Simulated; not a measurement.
hypothetical Hf (diamond)

```
CELL_PARAMETERS angstrom
      0.00000     3.18808     3.18808
      3.18808     0.00000     3.18808
      3.18808     3.18808     0.00000
ATOMIC_POSITIONS crystal
  Hf 0.25000 0.25000 0.25000
  Hf 0.00000 0.00000 0.00000
```

Level of theory: PBEsol (plane waves to 420 eV, PAW, scalar-relativistic). Harmonic phonons by density-functional perturbation theory on a 14×14×14 k mesh, in cm⁻¹ and rounded to 5; i marks imaginary ones, q is in fractions of the reciprocal vectors of the cell shown, and the three acoustic modes at Γ are left out. Hf is run without spin polarisation. Hf was placed on the diamond prototype; in this space group it isn't among the measured cells at hand, so it is a hypothetical phase, unless it forms under other conditions; the measured ambient cells at hand have space group No. 194. Hf was relaxed with its symmetry unable to fall. Spin-orbit coupling is left out, though Hf is heavy.

Does any mode at Γ, L = (0.5, 0.0, 0.0), X = (0.5, 0.5, 0.0) come out imaginary?

Unstable at this level: the lowest mode is 130i cm⁻¹ at L = (0.5, 0.0, 0.0).

Predict the phonon wavenumbers at Γ, L = (0.5, 0.0, 0.0), X = (0.5, 0.5, 0.0).


```json
[
 {"q": "Γ", "wavenumbers (cm⁻¹)": "65 (×3)"},
 {"q": "L = (0.5, 0.0, 0.0)", "wavenumbers (cm⁻¹)": "130i, 70i (×2), 80 (×2), 80"},
 {"q": "X = (0.5, 0.5, 0.0)", "wavenumbers (cm⁻¹)": "105i (×2), 55i (×2), 115 (×2)"}
]
```
